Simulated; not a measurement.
A starting guess for AlPt:

```yaml
crystal:
  lattice:
    - [0.00000, 2.46502, 2.46502]
    - [2.46502, 0.00000, 2.46502]
    - [2.46502, 2.46502, 0.00000]
  atoms:
    - { symbol: Pt, position: [0.00000, 0.00000, 0.00000] }
    - { symbol: Al, position: [0.50000, 0.50000, 0.50000] }
```

Task: What pressure does the unnamed program at the PBEsol level (PAW) find here?

Result: 16.5 GPa.

Task: Cell and atoms are relaxed under the start's symmetry. What changes?

Result: The volume grows by 9.4 % and the energy changes by -67 meV/atom; space group Fm-3m. Structure at the end of this first relaxation, on a 12×12×12 k-mesh:
```yaml
crystal:
  lattice:
    - [0.00000, 2.54024, 2.54024]
    - [2.54024, 0.00000, 2.54024]
    - [2.54024, 2.54024, 0.00000]
  atoms:
    - { symbol: Pt, position: [0.00000, 0.00000, 0.00000] }
    - { symbol: Al, position: [0.50000, 0.50000, 0.50000] }
```

The start of the workflow was typed in or built on a structure type; neither database checked (COD, Materials Project) lists it. Its standing as an ambient phase is unchecked. Symmetry was held in the PBEsol relaxation; whether a distortion lowers the energy is not shown. The run is not spin-polarised. Scalar-relativistic: spin–orbit coupling is off unless named, which matters more the heavier the elements.

Potentials: the later of the program's two PAW sets.
